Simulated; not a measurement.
Hf$_{2}$F$_{2}$N:
```
CELL_PARAMETERS angstrom
      3.10289     0.00000     0.00000
     -1.55144     2.68718     0.00000
      0.00000     0.00000    37.00000
ATOMIC_POSITIONS crystal
  F  0.00000 0.00000 0.42503
  Hf 0.66667 0.33333 0.46335
  N  0.00000 0.00000 0.50000
  Hf 0.33333 0.66667 0.53665
  F  0.00000 0.00000 0.57497
```
The run is spin-polarised and ferromagnetic, with small parallel moments on the two Hf atoms.
The layer is periodic in x and y and isolated along z.

Relaxed with PBE.

Problem. All from PBE (plane waves, PAW), unless another level is named. Give the electronic character.

Solution. metallic.

Problem. Predict the work function.

Solution. 3.96 eV.

Space group P-3m1 (M2XT2 MXene (hcp sites)-type). The layer was typed in or built on a layer type; whether it exists free-standing was not checked. The PBE relaxation kept the symmetry of its start; its stability against distortions is not shown here. Spin order of the final state: ferromagnetic, not a proven ground state. No Hubbard U is applied. Scalar-relativistic: spin–orbit coupling is off unless named, which matters more the heavier the elements.

Potentials: the later of the program's two PAW sets.
